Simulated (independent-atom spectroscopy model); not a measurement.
**Electron backscattering and penetration of Sr₃Co₂O₆**

Material: Sr₃Co₂O₆, density 5.557 g/cm³ (from a DFT-relaxed cell). Monte Carlo simulation with 6000 electron tracks, free-atom Dirac elastic cross sections and the Joy-Luo stopping power; no straggling, secondaries or channelling.

Beam tilt 70° from the normal.

```csv
beam (keV),backscatter coefficient,mean exit energy / beam energy,depth holding 99 % of tracks (nm),median deposition depth (nm),radius holding 90 % of exits (nm)
3,0.56,0.76,65,14,45
30,0.58,0.82,2900,730,1700
50,0.58,0.82,6600,1700,4100
```

Run: 1.6 s of CPU time on 1 thread of Intel(R) Xeon(R) Processor @ 2.60GHz (shared host), peak memory 0.87 GiB.
